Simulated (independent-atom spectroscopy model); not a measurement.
## X-ray reflectivity of CdTe / MoS₂ / Si

Model calculation of the specular X-ray reflectivity by Parratt recursion with Névot-Croce roughness and Henke factors; no beam divergence or background; θ is the grazing angle of incidence, not 2θ. Photon energy 17479.3 eV; layers from the top.

```csv
layer,density (g/cm³),thickness (nm),roughness of its top (nm)
CdTe,5.24,3.46,0.21
MoS₂,4.92,16.6,0.21
Si,2.33,substrate,0.98
```

| θ (°) | log₁₀ R |
| --- | --- |
| 0.07 | -0.01 |
| 0.09 | -0.02 |
| 0.11 | -0.03 |
| 0.13 | -0.08 |
| 0.15 | -0.35 |
| 0.17 | -1.66 |
| 0.19 | -1.35 |
| 0.21 | -1.39 |
| 0.23 | -1.95 |
| 0.25 | -2.59 |
| 0.27 | -2.17 |
| 0.29 | -2.14 |
| 0.31 | -2.47 |
| 0.33 | -3.01 |
| 0.35 | -2.89 |
| 0.37 | -2.70 |
| 0.39 | -2.79 |
| 0.41 | -3.12 |
| 0.43 | -3.38 |
| 0.45 | -3.24 |
| 0.47 | -3.16 |
| 0.49 | -3.28 |
| 0.51 | -3.52 |
| 0.53 | -3.65 |
| 0.55 | -3.58 |
| 0.57 | -3.56 |
| 0.59 | -3.67 |
| 0.61 | -3.84 |
| 0.63 | -3.93 |
| 0.65 | -3.92 |
| 0.67 | -3.93 |
| 0.69 | -4.02 |
| 0.71 | -4.15 |
| 0.73 | -4.22 |
| 0.75 | -4.23 |
| 0.77 | -4.26 |
| 0.79 | -4.34 |
| 0.81 | -4.42 |
| 0.83 | -4.48 |
| 0.85 | -4.50 |
| 0.87 | -4.53 |
| 0.89 | -4.59 |
| 0.91 | -4.65 |
| 0.93 | -4.69 |
| 0.95 | -4.71 |
| 0.97 | -4.74 |
| 0.99 | -4.78 |
| 1.01 | -4.83 |
| 1.03 | -4.86 |
| 1.05 | -4.89 |

The reflectivity stays below one half from 0.15° on. Away from its ends the grid shows 5 minima deeper than 0.02 in log₁₀ R, and log₁₀ R is -4.9 at 1.05°.
